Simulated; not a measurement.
BeTe (wurtzite, P6_3mc) under volume change, PBEsol in a plane-wave PAW code, shape and atoms relaxed at each volume.

```json
[
 {"V (Å³/atom)": "20.017", "E − E(relaxed) (meV/atom)": "39.1", "P (GPa)": "6.84", "gap on the k-mesh (eV)": "1.90"},
 {"V (Å³/atom)": "20.677", "E − E(relaxed) (meV/atom)": "16.5", "P (GPa)": "4.21", "gap on the k-mesh (eV)": "1.99"},
 {"V (Å³/atom)": "21.337", "E − E(relaxed) (meV/atom)": "3.9", "P (GPa)": "1.95", "gap on the k-mesh (eV)": "2.05"},
 {"V (Å³/atom)": "21.997", "E − E(relaxed) (meV/atom)": "0.0", "P (GPa)": "0.00", "gap on the k-mesh (eV)": "2.11"},
 {"V (Å³/atom)": "22.657", "E − E(relaxed) (meV/atom)": "?", "P (GPa)": "?", "gap on the k-mesh (eV)": "?"},
 {"V (Å³/atom)": "23.317", "E − E(relaxed) (meV/atom)": "?", "P (GPa)": "?", "gap on the k-mesh (eV)": "?"},
 {"V (Å³/atom)": "23.977", "E − E(relaxed) (meV/atom)": "28.9", "P (GPa)": "-4.36", "gap on the k-mesh (eV)": "2.25"}
]
```

Question: Complete the blanks.

Answer: 
- 23.317, E − E(relaxed) (meV/atom): 13.5
- 23.317, P (GPa): -3.12
- 23.317, gap on the k-mesh (eV): 2.21
- 22.657, E − E(relaxed) (meV/atom): 3.5
- 22.657, P (GPa): -1.68
- 22.657, gap on the k-mesh (eV): 2.16

Question: What does a third-order Birch–Murnaghan fit give for V₀, B₀ and B′?

Answer: V₀ = 22.00 Å³/atom, B₀ = 60.1 GPa, B′ = 4.0.

Question: How does the gap respond to pressure near equilibrium?

Answer: dE_g/d ln V ≈ 1.9 eV, so dE_g/dP = −(dE_g/d ln V)/B₀ ≈ -31 meV/GPa (for the gap sampled on this mesh).

The first step of the workflow began from a Materials Project structure, measured or hypothetical; the Crystallography Open Database copy checked does not list it. COD files the formula under space group No. 216. Whether it is the stable phase at ambient conditions was not checked. The PBEsol relaxation kept the symmetry of its start; whether a distortion lowers the energy is not shown. Spin–orbit coupling is left out wherever it is not named.

Potentials: the later of the program's two PAW sets.
